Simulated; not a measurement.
## Computed energy over volume and axial ratio: KNbO3 (tetragonal-perovskite type, space group P4mm)

KNbO₃ (tetragonal-perovskite type, space group P4mm)

```xyz
5
Lattice="3.9925 0.0000 0.0000 0.0000 3.9925 0.0000 0.0000 0.0000 4.2240" Properties=species:S:1:pos:R:3 pbc="T T T"
Nb     1.9962     1.9962     1.9376
K      0.0000     0.0000     3.9751
O      1.9962     1.9962     3.7710
O      1.9962     0.0000     1.7180
O      0.0000     1.9962     1.7180
```

Two coordinates are scanned: the volume, and the ratio of the stretch along z (the conventional c axis) to the stretch across it. Atoms keep their fractional coordinates.

The numbers are results of PBE (plane waves to 420 eV, PAW, scalar-relativistic), not measurements. k mesh 8×8×8 (Γ-centred), Fermi-Dirac smearing 0.05 eV. The energy includes the smearing's −TS. Compression counts positive. Points where atoms come too close for the PAW data are left out (x in tables, blank in figures). As the atoms are clamped, bonds stretch with the cell, which overstates energies and stresses. KNbO3 is run without spin polarisation. KNbO3 was relaxed with its symmetry unable to fall. This is a high-temperature form of KNbO3. ΔE is measured from the relaxed starting cell.

ΔE (kJ/mol of atoms), with V/V₀ across and (c/a)/(c/a)₀ down:

```csv
(c/a)/(c/a)₀ \ V/V₀,0.960,0.973,0.987,1.000,1.013,1.027,1.040
0.920,x,x,5.71,5.43,5.39,5.57,5.96
0.947,3.61,2.89,2.46,2.28,2.34,2.62,3.11
0.973,1.71,1.05,0.67,0.54,0.65,0.98,1.52
1.000,1.15,0.50,0.12,0.00,0.12,0.45,0.99
1.027,1.75,1.06,0.65,0.49,0.57,0.87,1.38
1.053,3.35,2.58,2.09,1.86,1.87,2.11,2.55
1.080,5.83,4.94,4.35,4.01,3.92,4.05,4.40
```

σzz − σxx (GPa), with V/V₀ across and (c/a)/(c/a)₀ down:

```
(c/a)/(c/a)₀ \ V/V₀  0.960  0.973  0.987  1.000  1.013  1.027  1.040
-------------------  -----  -----  -----  -----  -----  -----  -----
0.920                    x      x   26.3   25.1   24.0   22.9   21.9
0.947                 18.1   17.3   16.5   15.8   15.1   14.4   13.8
0.973                  8.4    8.1    7.8    7.5    7.2    6.9    6.7
1.000                 -0.4   -0.2   -0.1    0.0    0.1    0.2    0.3
1.027                 -8.3   -7.8   -7.3   -6.8   -6.3   -5.9   -5.5
1.053                -15.7  -14.7  -13.8  -13.0  -12.2  -11.4  -10.7
1.080                -22.5  -21.2  -19.9  -18.7  -17.6  -16.6  -15.6
```

Read from the data:

| Item | Result |
|---|---|
| Lowest place on the grid | V/V₀ = 1.000, (c/a)/(c/a)₀ = 1.000 (0.0 meV/atom) |

(A scan under strain: stresses follow from slopes of the energy per volume, elastic moduli from its curvatures.)
